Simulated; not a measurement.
C8H4FeN6Ni in space group Pmmm (No. 47; Pearson symbol oP20), the unnamed program at the PBE+D3(BJ) level (PAW), all energies at zero smearing, with the estimated change up to a 700 eV cutoff added, with one set of potentials and settings (totals compare only within such a set). Cell of 20 atoms (1 Fe, 1 Ni, 6 N, 8 C, 4 H): -14694.726 eV.

| element | reference phase | E (eV/atom) |
|---|---|---|
| Fe | Im-3m, 1 atoms in the cell, spin-polarised | -4480.8526 |
| Ni | Fm-3m, 1 atoms in the cell, spin-polarised | -5840.1949 |
| N | P4_2/mnm, 4 atoms in the cell | -384.0790 |
| C | P6_3/mmc, 4 atoms in the cell | -251.0887 |
| H | Cmce, 4 atoms in the cell | -15.9001 |

Formation energy per atom, worked out: (-14694.726 − 1×(-4480.8526) − 1×(-5840.1949) − 6×(-384.0790) − 8×(-251.0887) − 4×(-15.9001))/20 = 0.155 eV/atom (15 kJ per mol of atoms), at 0 K, without zero-point energy or fitted corrections.

A made-up cell: these elements were put on the sites of a structure type; neither database checked (COD, Materials Project) lists it. Whether it is the stable phase at ambient conditions was not checked. Symmetry was held in the PBE+D3(BJ) relaxation; whether a distortion lowers the energy is not shown. No spin polarisation was allowed. The references are the lowest solids computed at this level, not always the standard phases (solids in place of the gases).

Potentials: the later of the program's two PAW sets.
